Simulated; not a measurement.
Sb (simple cubic, Pm-3m) at seven volumes, PBEsol in a plane-wave PAW code, scaled uniformly. One row is withheld.

```json
[
 {"V (Å³/atom)": "26.095", "P (GPa)": "7.63"},
 {"V (Å³/atom)": "26.956", "P (GPa)": "4.67"},
 {"V (Å³/atom)": "27.816", "P (GPa)": "2.13"},
 {"V (Å³/atom)": "28.676", "P (GPa)": "0.00"},
 {"V (Å³/atom)": "29.536", "P (GPa)": "-1.80"},
 {"V (Å³/atom)": "30.397", "P (GPa)": "-3.31"},
 {"V (Å³/atom)": "31.257", "P (GPa)": "?"}
]
```

Task: Fit the shown pressures and predict the withheld one.

Result: P = (3/2)B₀(x^(7/2) − x^(5/2))[1 + (3/4)(B′ − 4)(x − 1)] with x = (V₀/V)^(2/3). Least squares on the six rows gives V₀ = 28.679 Å³/atom, B₀ = 65.1 GPa, B′ = 4.58. At V = 31.257, x = 0.9442 and P = -4.60 GPa. The run itself gave -4.55 GPa.

The first step of the workflow began from a Materials Project structure, measured or hypothetical; the Crystallography Open Database files this formula in space group No. 221, but the cells were not matched. It is not the phase usual at ambient conditions (space group No. 166). The cell was relaxed with PBEsol under the symmetry of its start; its stability against distortions is not shown here. Scalar-relativistic: spin–orbit coupling is off unless named, which matters more the heavier the elements.

Potentials: the earlier of the program's two PAW sets. The files were generated under PBE; for other functionals the program regenerates the frozen cores, and for LDA and PBEsol the local potential too.
